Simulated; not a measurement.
Formation energies at 0 K from plane-wave PAW PBE, against the elements in the same set-up, with no fitted corrections:

```
phase                                         ΔH_f (eV/atom)
--------------------------------------------  --------------
IrRh3, I4/mmm (Ir on 2a, Rh on 4d, Rh on 2b)          -0.016
Ir3Rh, I4/mmm (Ir on 4d, Ir on 2b, Rh on 2a)          -0.017
IrRh, R-3m (Ir on 3a, Rh on 3b)                       -0.021
```

Is IrRh, R-3m (Ir on 3a, Rh on 3b) stable against these phases and the elements?

The lowest competing mixture is 0.50 IrRh3 + 0.50 Ir3Rh (fractions of atoms) at -0.017 eV/atom, so it lies 5 meV/atom below it and is stable within this set. The full set behind this holds at least three quarters of the ordered compounds of these elements in the selection from the Crystallography Open Database that was checked; others could change the result.

Standing as an ambient phase not checked: IrRh, R-3m (Ir on 3a, Rh on 3b); IrRh3, I4/mmm (Ir on 2a, Rh on 4d, Rh on 2b); Ir3Rh, I4/mmm (Ir on 4d, Ir on 2b, Rh on 2a). Perhaps ordered models of mixed-site phases: IrRh, R-3m (Ir on 3a, Rh on 3b). All cells were relaxed under the symmetry of their starts (and spin orders); stability against distortions was not tested throughout. Rows with no word on spin ran without spin polarisation. Spin–orbit coupling is left out wherever it is not named.

Potentials: the later of the program's two PAW sets.

Formation energies count from the lowest solids of the elements computed at the same level, not from gases.
